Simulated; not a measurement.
Polymorphs of B₂O₃, each relaxed with plane-wave PAW PBEsol:

A: Cmc2_1
a = 7.826 Å, b = 4.624 Å, c = 4.134 Å, α = β = γ = 90.00°

```tsv
atom	site	symmetry	x	y	z
B	8b	1	0.3349	0.3412	0.4323
O	4a	m..	0.0000	0.2449	0.0000
O	8b	1	0.2906	0.3697	0.0814
```

B: P3_121
a = b = 4.349 Å, c = 8.371 Å, α = β = 90.00°, γ = 120.00°

```
atom  site  symmetry       x       y       z
----  ----  --------  ------  ------  ------
B       6c         1  0.3984  0.1661  0.1081
O       6c         1  0.1470  0.5491  0.4603
O       3a       .2.  0.1592  0.1592  0.0000
```

**Question.** Order them by energy per atom at 0 K (lowest first) at the level PBEsol.

**Answer.** A (+0 meV/atom), B (+33 meV/atom)

**Question.** Give each one's gap.

**Answer.** A 8.41 eV; B 6.37 eV.

Standing as an ambient phase not checked: A; B. All cells were relaxed under the symmetry of their starts (and spin orders); stability against distortions was not tested throughout.

Energies hold the estimated change up to a 700 eV cutoff; steps of a few meV lie near the error of the meshes.

Potentials: the later of the program's two PAW sets.
